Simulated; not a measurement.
Theory: DFT PBE, scalar-relativistic, plane waves, PAW. All cells share a 420 eV cutoff and Γ-centred k meshes spaced at most about 0.3 Å⁻¹ (about 0.25 or finer for metals, 2π included). No spin polarisation in the final relaxations.

All energies are static (0 K, no zero-point motion). All come from trial cells, and lower structures may exist.

Question: These unrelaxed guesses for Ir3Rh are each relaxed within their symmetry. Order them by the energy at which they end, lowest first.
A.

```cif
data_structure
_symmetry_space_group_name_H-M 'P4/mmm'
_symmetry_Int_Tables_number 123
_cell_length_a 2.7087
_cell_length_b 2.7087
_cell_length_c 7.6614
_cell_angle_alpha 90.000
_cell_angle_beta 90.000
_cell_angle_gamma 90.000
_cell_volume 56.21
loop_
_atom_site_label
_atom_site_type_symbol
_atom_site_symmetry_multiplicity
_atom_site_Wyckoff_symbol
_atom_site_fract_x
_atom_site_fract_y
_atom_site_fract_z
_atom_site_occupancy
Ir1 Ir 2 h 0.50000 0.50000 0.25000 1
Ir2 Ir 1 b 0.00000 0.00000 0.50000 1
Rh1 Rh 1 a 0.00000 0.00000 0.00000 1
```

B.

```cif
data_structure
_symmetry_space_group_name_H-M 'P-6m2'
_symmetry_Int_Tables_number 187
_cell_length_a 2.7421
_cell_length_b 2.7421
_cell_length_c 8.6322
_cell_angle_alpha 90.000
_cell_angle_beta 90.000
_cell_angle_gamma 120.000
_cell_volume 56.21
loop_
_atom_site_label
_atom_site_type_symbol
_atom_site_symmetry_multiplicity
_atom_site_Wyckoff_symbol
_atom_site_fract_x
_atom_site_fract_y
_atom_site_fract_z
_atom_site_occupancy
Ir1 Ir 1 a 0.00000 0.00000 0.00000 1
Ir2 Ir 2 h 0.33333 0.66667 0.25000 1
Rh1 Rh 1 b 0.00000 0.00000 0.50000 1
```

Answer: A (ends in P4/mmm, 0 meV/atom), B (ends in P-6m2, 59 meV/atom).

Spin–orbit coupling, which can matter for Ir, is left out. Cells relaxed within their symmetry can be saddle points. Some structure types and database cells were kept out of the candidates from the start, so a known form may be missing.

Of two of the runs behind this (PBE cell relaxation; inputs of 4 atoms), the shorter took 82 s of wall time and the longer 2.7 min, on one thread of Arm Neoverse V2. Launch command: `dft run input.yaml --threads 1 --pin off --max-ram 2560MiB --backend cpu --events-out ev --progress --plain --runs-dir out`. The hosts were shared, and the program was a development build.
